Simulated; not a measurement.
Rb2NbF6:
```
CELL_PARAMETERS angstrom
      6.15485     0.00000     0.00000
     -3.07742     5.33025     0.00000
      0.00000     0.00000     4.61368
ATOMIC_POSITIONS crystal
  Rb 0.33333 0.66667 0.70312
  Rb 0.66667 0.33333 0.29688
  Nb 0.00000 0.00000 0.00000
  F  0.83968 0.16032 0.78058
  F  0.16032 0.83968 0.21942
  F  0.83968 0.67936 0.78058
  F  0.16032 0.32064 0.21942
  F  0.32064 0.16032 0.78058
  F  0.67936 0.83968 0.21942
```
The run started spin-polarised and ended ferromagnetic.

Relaxed with r²SCAN.

**Question.** Give charges and volumes of the independent atoms from Bader basins, r²SCAN (plane waves, PAW).

**Answer.** 

```
atom  Bader charge (e)  Bader volume (Å³)
----  ----------------  -----------------
Rb1              +0.92               24.5
Nb3              +2.70               10.7
F4               -0.76               15.3
```

Space group P-3m1. The first step of the workflow began from a Materials Project structure, measured or hypothetical; the Crystallography Open Database files this formula in space group No. 164, but the cells were not matched. Whether it is the stable phase at ambient conditions was not checked. The r²SCAN relaxation kept the symmetry of its start; its stability against distortions is not shown here. Magnetic state: ferromagnetic, chosen from 4 collinear starts compared on coarse meshes (ties went to the first, and starts can fall back to one state), not a proven ground state. Other orbital occupations within this spin state were not tried. No Hubbard U is applied.

Potentials: the later of the program's two PAW sets.
